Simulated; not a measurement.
CaY, one cell by several methods

```
Ca Y
1.0
     1.97666   -2.93324    0.00000
     1.97666    2.93324    0.00000
    -0.03021    0.00000    6.17613
Ca Y
1 1
Direct
  0.00000 0.00000 0.00000
  0.50000 0.50000 0.50000
```

Atoms are numbered in the order listed.

Structure from Materials Project entry mp-1227075 (possibly hypothetical), not relaxed further.

Spin polarisation is left out, and whether a magnetic state lies lower isn't shown here.

Methods: DFT, PBEsol, PAW with the program's default frozen-core files, scalar-relativistic; DFT, PBEsol, all-electron LAPW, scalar-relativistic.

For PAW: a Γ-centred 11×11×6 k mesh, Fermi–Dirac smearing of 0.05 eV, cutoff 420 eV, no spin polarisation; the PAW files were made with PBE, and the program remakes their frozen cores for this functional. LAPW targets a basis error of 0.5 meV/atom. The runs share mesh, smearing and spin set-up. Plane-wave (PAW) pressures include the program's estimate of the Pulay term.

Stress and pressure are positive in compression.

Levels count from the Fermi level.

| quantity | PAW | LAPW |
| --- | --- | --- |
| pressure (GPa) | -1.15 | -1.15 |
| stress xx (GPa) | -1.17 | -1.17 |
| stress yy (GPa) | -1.11 | -1.11 |
| stress zz (GPa) | -1.19 | -1.19 |
| stress xz (GPa) | 0.07 | 0.07 |
| highest filled level at L2 (eV) | -1.412 | -1.412 |
| lowest empty level at L2 (eV) | 0.306 | 0.306 |
| highest filled level at V2 (eV) | -0.324 | -0.324 |
| lowest empty level at V2 (eV) | 0.135 | 0.135 |
| highest filled level at Γ (eV) | -0.015 | -0.014 |
| lowest empty level at Γ (eV) | 0.776 | 0.776 |

PAW's pressure differs from the LAPW value by about 0.01 GPa or less.

Of two timed runs behind this (inputs of 2 atoms), the shorter needed 12 s of wall time and the longer 33 s, on one thread of Arm Neoverse V2. Launch command: `dft run input.yaml --threads 1 --pin off --max-ram 2048MiB --backend cpu --events-out ev --progress --plain --runs-dir out`. The hosts were shared with other jobs. The program was a development build.
